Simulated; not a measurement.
BP:
```cif
data_B3P3
_chemical_formula_sum 'B3 P3'
_space_group_name_H-M_alt 'P6422'
_space_group_IT_number 181
_space_group_name_Hall 'P 64 2 (0 0 2)'
_cell_length_a 3.27649
_cell_length_b 3.27649
_cell_length_c 7.00484
_cell_angle_alpha 90.000
_cell_angle_beta 90.000
_cell_angle_gamma 120.000
loop_
_atom_site_label
_atom_site_type_symbol
_atom_site_symmetry_multiplicity
_atom_site_Wyckoff_symbol
_atom_site_fract_x
_atom_site_fract_y
_atom_site_fract_z
_atom_site_occupancy
B1 B 3 c 0.50000 0.00000 0.00000 1
P1 P 3 d 0.50000 0.00000 0.50000 1
```

This is the r²SCAN-relaxed structure.

**Question.** All from DFT-r²SCAN with PAW potentials, unless another level is named. Predict the Bader charges.

**Answer.** B +0.47, P -0.47 e.

Space group P6_422. The start of the workflow was typed in or built on a structure type; neither database checked (COD, Materials Project) lists it. It is not the phase usual at ambient conditions (space group No. 216). The r²SCAN relaxation kept the symmetry of its start; whether a distortion lowers the energy is not shown.

Potentials: the later of the program's two PAW sets.
